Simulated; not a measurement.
## CrH₁₂Cl₃O₆ — contact hyperfine fields

Cell: a structure deposited in the COD, ions relaxed with PBE at fixed cell.

```cif
data_structure
_symmetry_space_group_name_H-M 'P 1'
_symmetry_Int_Tables_number 1
_cell_length_a 7.9642
_cell_length_b 7.9642
_cell_length_c 7.9642
_cell_angle_alpha 98.062
_cell_angle_beta 98.062
_cell_angle_gamma 98.062
_cell_volume 488.59
loop_
_atom_site_label
_atom_site_type_symbol
_atom_site_fract_x
_atom_site_fract_y
_atom_site_fract_z
_atom_site_occupancy
Cr1 Cr 0.00000 0.00000 0.00000 1
Cr2 Cr 0.50000 0.50000 0.50000 1
H3 H 0.29727 0.09236 0.88746 1
H4 H 0.88746 0.29727 0.09236 1
H5 H 0.09236 0.88746 0.29727 1
H6 H 0.61254 0.40764 0.20273 1
H7 H 0.40764 0.20273 0.61254 1
H8 H 0.20273 0.61254 0.40764 1
H9 H 0.70273 0.90764 0.11254 1
H10 H 0.11254 0.70273 0.90764 1
H11 H 0.90764 0.11254 0.70273 1
H12 H 0.38746 0.59236 0.79727 1
H13 H 0.59236 0.79727 0.38746 1
H14 H 0.79727 0.38746 0.59236 1
H15 H 0.22105 0.26468 0.95816 1
H16 H 0.95816 0.22105 0.26468 1
H17 H 0.26468 0.95816 0.22105 1
H18 H 0.54184 0.23532 0.27895 1
H19 H 0.23532 0.27895 0.54184 1
H20 H 0.27895 0.54184 0.23532 1
H21 H 0.77895 0.73532 0.04184 1
H22 H 0.04184 0.77895 0.73532 1
H23 H 0.73532 0.04184 0.77895 1
H24 H 0.45816 0.76468 0.72105 1
H25 H 0.76468 0.72105 0.45816 1
H26 H 0.72105 0.45816 0.76468 1
Cl27 Cl 0.52320 0.97680 0.25000 1
Cl28 Cl 0.25000 0.52320 0.97680 1
Cl29 Cl 0.97680 0.25000 0.52320 1
Cl30 Cl 0.47680 0.02320 0.75000 1
Cl31 Cl 0.75000 0.47680 0.02320 1
Cl32 Cl 0.02320 0.75000 0.47680 1
O33 O 0.20971 0.13721 0.95260 1
O34 O 0.95260 0.20971 0.13721 1
O35 O 0.13721 0.95260 0.20971 1
O36 O 0.54740 0.36279 0.29029 1
O37 O 0.36279 0.29029 0.54740 1
O38 O 0.29029 0.54740 0.36279 1
O39 O 0.79029 0.86279 0.04740 1
O40 O 0.04740 0.79029 0.86279 1
O41 O 0.86279 0.04740 0.79029 1
O42 O 0.45260 0.63721 0.70971 1
O43 O 0.63721 0.70971 0.45260 1
O44 O 0.70971 0.45260 0.63721 1
```

Sites (sets of like atoms) are named by element and the number of their first atom in this list.

The numbers come from a DFT calculation (r2SCAN, plane waves and PAW, scalar-relativistic, collinear spin, 500 eV cutoff, Γ-centred 3×3×3 k-points, Fermi–Dirac smearing 0.02 eV). Start moments as typed (μB): 3 -3 0 0 0 0 0 0 0 0 0 0 0 0 0 0 0 0 0 0 0 0 0 0 0 0 0 0 0 0 0 0 0 0 0 0 0 0 0 0 0 0 0 0 by atom.

B_c = (2μ₀/3)μB(ρ↑ − ρ↓), with the spin density averaged over the Thomson radius around the nucleus, 7.77 T per e/Å³, positive along the up direction of the run. The valence column is what the valence and semicore waves of the PAW files give as listed; the rest comes from solving these waves and the inner shells again in each spin's potential.

(1) Give the site moments and the Fermi-contact fields.

Answers

(1) The cell's net moment is 0.00 μB. 

| site | atom | m (μB) | B_c (T) | valence column (T) | rest (T) |
| --- | --- | --- | --- | --- | --- |
| Cr | 1 | 2.43 | -19.4 | 27.0 | -46.4 |
| H3 | 3 | 0.00 | 0.1 | 0.1 | 0.0 |
| H15 | 15 | 0.00 | 0.1 | 0.1 | 0.0 |
| Cl | 27 | 0.00 | 0.0 | 0.0 | 0.0 |
| O | 33 | 0.00 | -0.9 | -0.6 | -0.2 |

The largest force is 0.4 eV/Å, so the atoms aren't at the calculated equilibrium and relaxing them would move these values. The program didn't check the stability of this electronic state in full, so a lower one may lie near. The magnetic order is the one that the run reached from its start moments, not necessarily the measured one. Semilocal functionals underestimate core polarisation, so for a given moment the contact field on a magnetic ion comes out too small, by up to a factor of two. Orbital and dipolar fields are left out; they are small for half-filled shells and for d³ or d⁸ ions in regular octahedra, but can rival the contact field on other open-shell ions. The positions come from a relaxation that may have had another order of the moments. Fields under about 2 T can be off by more than a tenth. The zeros on Cl can come from up and down neighbours that cancel in this order.

Cost: the run behind this (44 atoms in its input) took 90 s of wall time on 4 threads of Arm Neoverse V1, with a peak memory of 3.2 GiB. Command: `dft run input.yaml --threads 4 --pin off --max-ram 8192MiB --backend cpu --events-out ev --progress --plain --runs-dir out`. The host was shared, and the program was a development build.
